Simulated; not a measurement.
## CoReB: reading a single point

```xyz
12
Lattice="5.6299 -0.0569 -0.0156 -0.0325 3.1603 -0.0507 -0.0181 -0.1032 6.4590" Properties=species:S:1:pos:R:3 pbc="T T T"
Re    0.0150    0.7957    1.1279
Re    2.6412    2.3042    4.4370
Re    2.8228    0.7116    1.9729
Re    5.5525    2.1479    5.2396
Co    0.7455    0.8609    3.4653
Co    1.8436    2.3932    0.3047
Co    3.4579    0.9756    6.0055
Co    4.7978    2.2202    2.7595
B     4.2470    0.7541    4.0596
B     4.0326    2.2075    0.6917
B     1.4568    0.6991    5.6641
B     1.2581    2.3750    2.5184
```

Single point with PBE, no spin polarisation. Cutoff 420 eV, PAW datasets, 3×6×3 (shifted by 0, 0.5, 0.5 steps) k mesh, fermi-dirac filling (width 0.1 eV).

- Formation energy: 0.00 eV an atom against the elements' usual phases (free molecules for gases, crystals otherwise, with no correction for O₂ or N₂), too near zero to call. Relaxing would lower it.
- Electronic structure: It is a metal, with about 9.6 states/eV a cell as the mean within 0.25 eV of the Fermi level, mostly Co d (47 %) and Re d (45 %).
- Stress: The pressure is 28.7 GPa (compression positive), so with the atoms held at these fractions the cell would first expand; the forces are large, so a full relaxation may end otherwise. The principal stresses 19.0, 25.7, 41.4 GPa differ, so its shape would change too.
- Forces: The largest is on Co7: 6.51 eV/Å, components (1.54, -6.29, -0.65). It makes 129° with the line to a nearest neighbour, B10 at 1.70 Å.

Origin: a strained cell with displaced atoms, so it need not be a known compound. Caveats: no spin polarisation, so a magnetic state may lie lower; the k mesh is coarse if the cell is a metal; atoms or cell far from equilibrium.

Cost: the run behind this (12 atoms in its input) took 48 s of wall time on 2 threads (processor not recorded). The program was a development build.
